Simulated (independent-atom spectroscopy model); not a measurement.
# X-ray reflectivity of TiO₂ / MgO

Simulated: specular X-ray reflectivity by Parratt recursion with Névot-Croce roughness and Henke factors; no beam divergence or background; θ is the grazing angle of incidence, not 2θ. Photon energy 10000 eV; layers from the top.

```
layer  density (g/cm³)  thickness (nm)  roughness of its top (nm)
 TiO₂             3.68            31.8                       0.54
  MgO             3.58       substrate                       0.22
```

```csv
θ (°),log₁₀ R
0.07,-0.01
0.09,-0.01
0.11,-0.02
0.13,-0.02
0.15,-0.03
0.17,-0.04
0.19,-0.05
0.21,-0.09
0.23,-0.52
0.25,-0.92
0.27,-1.20
0.29,-1.35
0.31,-1.53
0.33,-1.73
0.35,-1.87
0.37,-1.96
0.39,-2.07
0.41,-2.21
0.43,-2.33
0.45,-2.41
0.47,-2.47
0.49,-2.57
0.51,-2.68
0.53,-2.78
0.55,-2.84
0.57,-2.89
0.59,-2.96
0.61,-3.06
0.63,-3.15
0.65,-3.21
0.67,-3.24
0.69,-3.30
0.71,-3.39
0.73,-3.48
0.75,-3.53
0.77,-3.56
0.79,-3.60
0.81,-3.67
0.83,-3.76
0.85,-3.83
0.87,-3.86
0.89,-3.88
0.91,-3.94
0.93,-4.03
0.95,-4.11
0.97,-4.14
0.99,-4.16
1.01,-4.19
1.03,-4.27
1.05,-4.36
1.07,-4.41
1.09,-4.43
1.11,-4.44
1.13,-4.50
1.15,-4.59
1.17,-4.67
1.19,-4.70
1.21,-4.70
1.23,-4.73
1.25,-4.81
```

The reflectivity stays below one half from 0.23° on. Away from its ends the grid shows no minima deeper than 0.02 in log₁₀ R, and log₁₀ R is -4.8 at 1.25°.
